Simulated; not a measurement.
C:
```
C
1.0
    1.25655     0.72547    14.44725
   -1.25655     0.72547    14.44725
    0.00000    -1.45094    14.44725
C
14
Direct
  0.91046   0.91046   0.91046
  0.94659   0.94659   0.94659
  0.29186   0.29186   0.29186
  0.32740   0.32740   0.32740
  0.67260   0.67260   0.67260
  0.70814   0.70814   0.70814
  0.05341   0.05341   0.05341
  0.08954   0.08954   0.08954
  0.76814   0.76814   0.76814
  0.80368   0.80368   0.80368
  0.48222   0.48222   0.48222
  0.51778   0.51778   0.51778
  0.19632   0.19632   0.19632
  0.23186   0.23186   0.23186
```

Relaxed with r²SCAN. Special points in fractions of this cell's reciprocal vectors: Γ (0.000, 0.000, 0.000); T (0.500, 0.500, 0.500); H2 (0.832, 0.168, 0.500); H0 (0.500, -0.168, 0.168); L (0.500, 0.000, 0.000); S0 (0.334, -0.334, 0.000); S2 (0.666, 0.000, 0.334); F (0.500, 0.000, 0.500).

Problem. List the band energies nearest the valence-band maximum at these points for DFT-r²SCAN with PAW potentials.

Solution. In eV from the valence-band maximum; about four levels below and three above (degenerate sets whole), none deeper than 8.9 eV; points with the same levels are listed once.

| k | below | above |
|---|---|---|
| Γ | -0.82 -0.82 -0.13 0.00 0.00 | 5.71 5.71 5.82 |
| T | -0.27 -0.27 -0.24 -0.24 | 5.99 5.99 6.05 6.05 |
| H2 | -5.58 -5.35 -4.96 -4.90 | 5.81 6.35 6.71 |
| L | -4.04 -4.01 -3.65 -3.09 | 5.02 5.04 5.80 |
| S0 | -5.63 -5.34 -4.96 -4.90 | 5.81 6.35 6.70 |
| F | -4.07 -3.75 -3.36 -3.35 | 4.90 5.34 5.41 |

Space group R-3m. The start of the workflow was typed in or built on a structure type; the Crystallography Open Database files this formula in space group No. 166, but the cells were not matched. It is not the phase usual at ambient conditions (space group No. 194, 227). The cell was relaxed with r²SCAN under the symmetry of its start; its stability against distortions is not shown here.

Potentials: the later of the program's two PAW sets.
